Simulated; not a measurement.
The relaxed structure here is a generated cell of Cr: the first start was made by placing the elements on the sites of a structure type, and the end was not matched to a known phase here, so it may be hypothetical. Known forms of Cr include space group No. 229.

A relaxed structure of Cr. These are PBEsol (plane waves to 420 eV, PAW, scalar-relativistic) values and carry that method's errors.

```cif
data_Cr12
_chemical_formula_sum 'Cr12'
_space_group_name_H-M_alt 'P 1'
_space_group_IT_number 1
_cell_length_a 4.57197
_cell_length_b 4.57197
_cell_length_c 6.90447
_cell_angle_alpha 90.000
_cell_angle_beta 90.000
_cell_angle_gamma 90.000
loop_
_space_group_symop_operation_xyz
  'x, y, z'
loop_
_atom_site_label
_atom_site_type_symbol
_atom_site_fract_x
_atom_site_fract_y
_atom_site_fract_z
_atom_site_occupancy
Cr1 Cr 0.15334 0.15334 0.00000 1
Cr2 Cr 0.65334 0.34666 0.25000 1
Cr3 Cr 0.34666 0.65334 0.75000 1
Cr4 Cr 0.84666 0.84666 0.50000 1
Cr5 Cr 0.10623 0.27404 0.35779 1
Cr6 Cr 0.60623 0.22596 0.89221 1
Cr7 Cr 0.39377 0.77404 0.39221 1
Cr8 Cr 0.89377 0.72596 0.85779 1
Cr9 Cr 0.72596 0.89377 0.14221 1
Cr10 Cr 0.22596 0.60623 0.10779 1
Cr11 Cr 0.77404 0.39377 0.60779 1
Cr12 Cr 0.27404 0.10623 0.64221 1
```

Question: Find the space group and the Wyckoff positions (tolerance 0.01 Å).

Answer: Space group P4₃2₁2 (No. 96); a = 4.572 Å, b = 4.572 Å, c = 6.904 Å, α = 90.00°, β = 90.00°, γ = 90.00°

| atom | site | symmetry | x | y | z |
|---|---|---|---|---|---|
| Cr | 4a | ..2 | 0.1533 | 0.1533 | 0.0000 |
| Cr | 8b | 1 | 0.1062 | 0.2740 | 0.3578 |

Question: Give the shortest distances between elements (the closest pairs, up to four, under 3.6 Å).

Answer: Cr–Cr 2.23 Å.

| Property | Result |
|---|---|
| Volume per atom | 12.03 Å³ |
| Density | 7.18 g/cm³ |
| Band gap | no gap (metallic) |
| Density of states at the Fermi level | about 1.2 states/eV/atom (0.05 eV Fermi–Dirac broadening, 8×8×6 k-mesh) |
| Magnetic moment | zero (the starting moments vanished) |

No spin polarisation in the result: the starting moments vanished. A magnetic state may lie lower.

The run could not lose the symmetry of its start: the end is stationary, and may be a saddle point rather than a minimum.
